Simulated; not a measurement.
MgS:
```yaml
crystal:
  lattice:
    - [0.00000, 2.59100, 2.59100]
    - [2.59100, 0.00000, 2.59100]
    - [2.59100, 2.59100, 0.00000]
  atoms:
    - { symbol: Mg, position: [0.00000, 0.00000, 0.00000] }
    - { symbol: S, position: [0.50000, 0.50000, 0.50000] }
```

Tensor components refer to the Cartesian frame of this cell.

### Question
Give the high-frequency dielectric tensor and the Born effective charge tensors of the independent atoms from DFPT, PBEsol (plane waves, PAW).

### Answer

ε∞:
```
5.53  0.00  0.00
0.00  5.53  0.00
0.00  0.00  5.53
```
Z* of atom 1 (Mg), rows: field, columns: displacement, in e:
```
2.31  0.00  0.00
0.00  2.31  0.00
0.00  0.00  2.31
```
Z* of atom 2 (S), rows: field, columns: displacement, in e:
```
-2.31   0.00   0.00
 0.00  -2.31   0.00
 0.00   0.00  -2.31
```

Space group Fm-3m (rock salt). Symmetry was held in the PBEsol relaxation; phonons on a q-mesh show no instability.

Potentials: the later of the program's two PAW sets.
